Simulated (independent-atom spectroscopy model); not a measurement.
# Simulated characterisation of InCo₃N

Density 9.054 g/cm³ (from a DFT-relaxed cell); formula mass 306 g/mol; mass fractions In 37.6 %, Co 57.8 %, N 4.6 %.

**Photoelectron survey.** Simulated survey. Each area is atoms × Dirac-Hartree-Slater cross section × dipole angular factor (unpolarised light) × TPP-2M mean free path, with flat transmission and tabulated elemental binding energies, so there are no chemical shifts. The TPP-2M gap parameter is set to 0, which shortens the paths if the solid is an insulator. At this photon energy non-dipole terms are ignored and TPP-2M is extrapolated. Listed are full shells bound by more than 14 eV, with kinetic energy above 150 eV and area above 1 % of the strongest (a doublet is listed only if both partners pass the cuts on binding and kinetic energy, and then whole if its stronger partner passes 1 %); Auger lines and the 2s levels of N, O and F are left out, and shallow levels are bands in real solids.

Conditions: photon energy 5414.7 eV, 54.7° between source and analyser.

| binding energy (eV) | assignment | relative intensity |
| --- | --- | --- |
| 16.9 | In 4d5/2 | 1.6 |
| 17.7 | In 4d3/2 | 1.2 |
| 58.9 | Co 3p3/2 | 6.4 |
| 59.9 | Co 3p1/2 | 3.4 |
| 73.5 | In 4p | 9.5 |
| 101.0 | Co 3s | 10.6 |
| 122.9 | In 4s | 4.3 |
| 401.6 | N 1s | 2.5 |
| 443.9 | In 3d5/2 | 12.3 |
| 451.4 | In 3d3/2 | 8.8 |
| 665.3 | In 3p3/2 | 32.3 |
| 703.2 | In 3p1/2 | 17.8 |
| 778.1 | Co 2p3/2 | 45.7 |
| 793.2 | Co 2p1/2 | 24.3 |
| 827.2 | In 3s | 19.0 |
| 925.1 | Co 2s | 63.5 |
| 3730.0 | In 2p3/2 | 100.0 |
| 3938.0 | In 2p1/2 | 50.4 |
| 4238.0 | In 2s | 29.9 |

**X-ray optical constants.** Computed refractive index n = 1 − δ + iβ (Henke tables, independent atoms, no near-edge structure). The attenuation length counts photoabsorption alone, and no critical angle is given where β exceeds 0.3 δ.

| hν (eV) | δ | β | attenuation length (μm) | critical angle (°) |
| --- | --- | --- | --- | --- |
| 91.84 | 7.951e-02 | 7.388e-02 | 0.0145 | – |
| 248 | 1.407e-02 | 4.999e-03 | 0.0796 | – |
| 676.8 | 1.881e-03 | 9.874e-04 | 0.148 | – |
| 680 | 1.864e-03 | 9.875e-04 | 0.147 | – |
| 1486.7 | 7.204e-04 | 2.045e-04 | 0.325 | 2.17 |
| 2293.2 | 3.089e-04 | 4.490e-05 | 0.958 | 1.42 |
| 6230 | 4.192e-05 | 3.078e-06 | 5.14 | 0.525 |
| 6403.8 | 3.961e-05 | 2.783e-06 | 5.54 | 0.510 |
| 25300 | 2.612e-06 | 4.068e-08 | 95.9 | 0.131 |

The total electron density is 2.44 per Å³.

**Photon attenuation.** Calculated by the mixture rule from the Elam, Ravel and Sieber tables (narrow beam).

```
hν (keV)  μ/ρ (cm²/g)  half-value layer (mm)  photo (%)  coherent (%)  incoherent (%)
      10        156.3                0.00490       98.8           1.1             0.0
      15        52.63                 0.0145       97.7           2.1             0.2
    16.7        39.24                 0.0195       97.3           2.5             0.3
   17.48        34.63                 0.0221       97.1           2.6             0.3
    25.9        11.69                 0.0655       94.4           4.6             1.0
      40        9.348                 0.0819       95.7           3.0             1.3
      50        5.121                  0.150       93.7           3.8             2.5
     105       0.7471                   1.02       76.4           7.3            16.3
   140.5       0.3917                   1.95       62.2           8.2            29.6
     150       0.3440                   2.23       58.5           8.3            33.2
```

**Electron-excited X-ray lines.** Simulated for a thin foil from relativistic binary-encounter-Bethe cross sections with tabulated yields, Coster-Kronig feeding and branching; no absorption or detector response. Only a fixed set of main lines is modelled (Kα, Kβ; from Sc Lℓ, Lη, Lα, Lβ1-4,6,15, Lγ1-3; from Gd Mα and Mβ, which are rough), and Siegbahn partners within 80 eV are merged at their weighted mean. Lines under 0.5 % are left out.

Conditions: 100 keV beam, spectrum up to 20 keV.

Peaks as energy (keV) (assignment, relative intensity): 0.392 (N Kα1,2, 17.1), 0.678 (Co Lℓ, 8.3), 0.693 (Co Lη, 2.2), 0.776 (Co Lα1,2, 94.4), 0.791 (Co Lβ1, 27.0), 0.866 (Co Lβ3,4, 5.2), 2.905 (In Lℓ, 1.3), 3.286 (In Lα1,2, 36.1), 3.487 (In Lβ1, 14.1), 3.559 (In Lβ3,4, 3.6), 3.714 (In Lβ2,15, 4.0), 3.922 (In Lγ1, 1.6), 4.160 (In Lγ2,3, 0.70), 6.925 (Co Kα1,2, 100.0), 7.649 (Co Kβ1,3, 13.5).
